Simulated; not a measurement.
Input:

Input:
```yaml
crystal:
  lattice:
    - [0.0, 2.0265279794, 2.0265279794]
    - [2.0265279794, 0.0, 2.0265279794]
    - [2.0265279794, 2.0265279794, 0.0]
  atoms:
    - { symbol: Ag, position: [0.0, 0.0, 0.0] }
kpoints:
  mp_grid: { grid: [17, 17, 17] }
basis: { xc_grid: 2 }
hamiltonian:
  xc: pbesol
  pseudopotentials: { kind: paw }
scf:
  occupations: { method: gaussian, width: 0.1 }
relax:
  f_tol: 0.002
  max_steps: 60
  cell: { stress_tol: 0.015 }
output: { eigenvalues: true }
```

Output (shortened):

```
Pseudopotential: Ag, paw, valence charge 19
Functional definition: PBEsol
Crystal: 1 atoms, lattice volume = 16.645 Å³
Basis set: ecut = 420 eV, 331 PW (Γ), exchange–correlation on 40×40×40 points (8 copies of the dense FFT grid, shifted against one another)
Bands: 14, of which v1, the nominal top of the filled ones, is band 10 counted from 1 (9 counted from 0)
Symmetry: 48 space group operations
Space group: Fm-3m (ITA 225), of the structure as read, at distance tolerance 2.6e-5 Å
k-points: 165 of 4913
SCF iter   1: F=—  HF=-7522.249998 eV  |F-HF|=—  |Δ(HF+E_count)|=         —  Δρ=1.04e-2  dr2=1.68e-2  ethr=1.77e-3  ⟨swp⟩=4.5  Hψ=11375  notcnv=0
preconditioner: auto → none
SCF iter   2: F=—  HF=-7522.245360 eV  |F-HF|=—  |Δ(HF+E_count)|=   4.64e-3  Δρ=2.84e-3  dr2=1.28e-3  ethr=8.87e-5  ⟨swp⟩=1.5  Hψ=3922  notcnv=0
SCF iter   3: F=—  HF=-7522.244992 eV  |F-HF|=—  |Δ(HF+E_count)|=   3.68e-4  Δρ=8.99e-4  dr2=4.20e-5  ethr=6.76e-6  ⟨swp⟩=2.3  Hψ=3057  notcnv=0
SCF iter   4: F=—  HF=-7522.244983 eV  |F-HF|=—  |Δ(HF+E_count)|=   8.38e-6  Δρ=1.28e-4  dr2=1.09e-6  ethr=2.21e-7  ⟨swp⟩=2.4  Hψ=3811  notcnv=0
iter 5 did not close the SCF: its close was put off for the readings that it lacked (scf_convergence_deferred on its scf_iter line)
SCF iter   5: F=-7522.244984 eV  HF=-7522.244984 eV  |F-HF|=4.12e-9  |Δ(HF+E_count)|=   3.07e-7  Δρ=9.90e-6  dr2=8.44e-9  ethr=5.75e-9  ⟨swp⟩=2.0  Hψ=3790  notcnv=0
SCF iter   6: F=-7522.244984 eV  HF=-7522.244984 eV  |F-HF|=4.73e-11  |Δ(HF+E_count)|=  3.27e-10  Δρ=6.68e-7  dr2=5.96e-11  ethr=4.44e-11  ⟨swp⟩=2.4  Hψ=7619  notcnv=0
SCF 1 converged in 6 iterations: F = -7522.244984 eV  dr2 = 5.96e-11
relax step   1: F+E_penalty+E_count = -7522.24498380 eV  Δ(F+E_penalty+E_count) = +0.000e0 eV  max|allowed force component| = 0.000e0 eV/Å  Δτ_max = 0.0000 Å  P = +0.009 GPa  Ω = 16.645 Å³  (6 SCF iters, dr2 threshold 1.00e-7 eV, accepted)
Crystal: 1 atoms, lattice volume = 16.645 Å³
iter 1 solved again at ethr=1.01e-8 eV; its pass at ethr=3.10e-3 eV (dr2=1.91e-6 eV) is discarded
SCF iter   1: F=—  HF=-7522.244984 eV  |F-HF|=—  |Δ(HF+E_count)|=         —  Δρ=6.06e-7  dr2=4.89e-11  ethr=1.01e-8  ⟨swp⟩=3.0  Hψ=17730  notcnv=0
preconditioner: auto → none
SCF iter   2: F=—  HF=-7522.244984 eV  |F-HF|=—  |Δ(HF+E_count)|=   1.15e-7  Δρ=2.29e-7  dr2=5.71e-12  ethr=2.57e-13 (applied; sched 1.00e-12)  ⟨swp⟩=2.6  Hψ=4127  notcnv=0
SCF iter   3: F=-7522.244984 eV  HF=-7522.244984 eV  |F-HF|=9.09e-13  |Δ(HF+E_count)|=  2.73e-12  Δρ=7.91e-8  dr2=2.74e-13  ethr=1.00e-12  ⟨swp⟩=4.9  Hψ=9382  notcnv=0
SCF 2 converged in 3 iterations: F = -7522.244984 eV  dr2 = 2.74e-13
relax step   2: F+E_penalty+E_count = -7522.24498380 eV  Δ(F+E_penalty+E_count) = -3.092e-11 eV  max|allowed force component| = 0.000e0 eV/Å  Δτ_max = 0.0000 Å  P = +0.009 GPa  Ω = 16.645 Å³  stress off target by 8.90e-3 GPa  SCF on the basis re-selected at …
basis re-selected at this cell: Δ(F+E_penalty+E_count) = -3.092e-11 eV, ΔP = +0.000 GPa vs the last step
SCF converged after 3 iterations
Stability not checked: this state was not tested for a lower state beside it, because too few of the mixer's solves of this state at the end of the SCF gave a …
Free energy (F): -7522.244984 eV
Harris-Foulkes:  -7522.244984 eV  (|F-HF|=9.09e-13)
Internal energy: -7522.242598 eV  (E = F + TS)
E sigma→0 (E₀):  -7522.243791 eV
Entropy (-TS):   -0.002386 eV (-2.386 meV/atom)
Fermi energy:    17.816751 eV
--- Per-component energies (eV) ---
  E_band       = -227.567113
  E_kinetic    = 527.454515
  E_local      = -2156.106818  (includes V_loc(G=0)·N_el)
  E_nonlocal   = 82.399675
  E_hartree    = 982.112936
  E_xc         = -183.857082
  E_vxc        = -234.603528  (∫ρ·V_xc dr)
  E_paw        = -3834.397238  (= ΣΔE_a)
  E_vpaw       = -410.937147  (= ΣTr[D̂ρ^β])
  E_aug_tail   = 0.000298  (compensation charges beyond the density's cutoff)
  E_ewald      = -2940.171622
  E_core_change = 0.322739  (= ΣΔE_core)
  E_smearing   = -0.002386  (= −TS)
  E_closure    = 0.000000  (closes the sum)
  Σ components = -7522.244984   (vs F -7522.244984, Δ=0.00e0)
  [band-id]    e_kinetic+e_local+e_nonlocal+2·e_hartree+e_vxc+e_vpaw+e_augmentation_tail = -227.567133   (vs E_band -227.567113, Δ=-2.06e-5)
--- Forces (eV/Å), atoms counted from 1 ---
  atom   1  Ag     0.00000000     0.00000000     0.00000000
  max |Σ_I F_I| component: 0.0 eV/Å
--- Stress (GPa, compression-positive) ---
        0.008898       0.000000       0.000000
        0.000000       0.008898       0.000000
        0.000000       0.000000       0.008898
  P = ⅓ Tr σ = 0.0089 GPa (0.089 kbar)
--- Band table (eV; the first three rows and the last of 165) ---
  k-point 0: bands = ["-74.1971", "-37.6012", "-37.6012", "-37.6012", "9.6976", "12.8788", "12.8788", "12.8788", "13.9760", "13.9760", "33.5983", "37.3176", "37.3176", "37.3176"]
  k-point 1: bands = ["-74.1964", "-37.6074", "-37.6021", "-37.6021", "9.8084", "12.8516", "12.9105", "12.9105", "13.9634", "13.9634", "33.6344", "36.4266", "37.3774", "37.3774"]
  k-point 2: bands = ["-74.1945", "-37.6251", "-37.6048", "-37.6048", "10.1274", "12.7897", "12.9914", "12.9914", "13.9404", "13.9404", "33.3957", "34.9498", "37.5276", "37.5276"]
  k-point 164: bands = ["-74.1713", "-37.7280", "-37.7170", "-37.6703", "11.9384", "12.4366", "12.7115", "13.9872", "15.0053", "22.8479", "24.1620", "25.1407", "26.3125", "39.9553"]
--- Relaxed structure (1 steps of the walk, 1 accepted, 1 SCFs on fresh bases) ---
  F+E_penalty+E_count = -7522.24498380 eV   max|allowed force component| = 0.000e0 eV/Å   (the final SCF, on the basis selected at the relaxed cell)
  cell:  # Å, volume = 16.6452 Å³
    - [0.0, 2.0265279794, 2.0265279794]
    - [2.0265279794, 0.0, 2.0265279794]
    - [2.0265279794, 2.0265279794, 0.0]
  atoms:
    - { symbol: Ag, position: [0.0, 0.0, 0.0] }
```

Cost: about 7 core-seconds (a rough figure) on shared cores.

Symmetry was held in the PBEsol relaxation. The run is not spin-polarised. Scalar-relativistic: spin–orbit coupling is off unless named, which matters more the heavier the elements.

Potentials: the later of the program's two PAW sets.

The program is a plane-wave DFT code.
